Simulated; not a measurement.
According to plane-wave PAW LDA, Sm in the 9R (Sm type) structure (R-3m) relaxes to a = 3.559 Å, c = 25.725 Å. Sm on 3a has 12 nearest neighbours from 3.53 Å (cuboctahedral); Sm on 6c has 12 nearest neighbours from 3.51 Å (anticuboctahedral).

Electronic character: metallic (no gap). The magnetic state found is ferromagnetic.

Symmetry was held in the LDA relaxation. The final state is ferromagnetic, the only order run, not a proven ground state. The 4f shell is in the valence, and the state reached may lie above the lowest one. No Hubbard U is applied. Axis ratios of metals converge slowly with the k-mesh, so a and c are less sure than the volume. Scalar-relativistic: spin–orbit coupling is off unless named, which matters more the heavier the elements.

Potentials: the later of the program's two PAW sets.
